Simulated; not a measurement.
GaAs (zinc blende, F-43m) under volume change, PBE in a plane-wave PAW code, scaled uniformly.

| V (Å³/atom) | E − E(relaxed) (meV/atom) | P (GPa) | gap on the k-mesh (eV) |
|---|---|---|---|
| 21.563 | 43.8 | 7.19 | 0.87 |
| 22.274 | [?] | [?] | [?] |
| 22.985 | 4.3 | 2.00 | 0.39 |
| 23.695 | 0.0 | 0.00 | 0.16 |
| 24.406 | [?] | [?] | [?] |
| 25.117 | 14.1 | -3.02 | 0.00 |
| 25.828 | 30.2 | -4.21 | 0.00 |

Question: Complete the blanks.

Answer: 
- 22.274, E − E(relaxed) (meV/atom): 18.3
- 22.274, P (GPa): 4.37
- 22.274, gap on the k-mesh (eV): 0.62
- 24.406, E − E(relaxed) (meV/atom): 3.8
- 24.406, P (GPa): -1.59
- 24.406, gap on the k-mesh (eV): 0.00

Question: What does a third-order Birch–Murnaghan fit give for V₀, B₀ and B′?

Answer: V₀ = 23.71 Å³/atom, B₀ = 60.2 GPa, B′ = 4.8.

The cell was relaxed with PBE under the symmetry of its start. Scalar-relativistic: spin–orbit coupling is off unless named, which matters more the heavier the elements.

Potentials: the later of the program's two PAW sets.
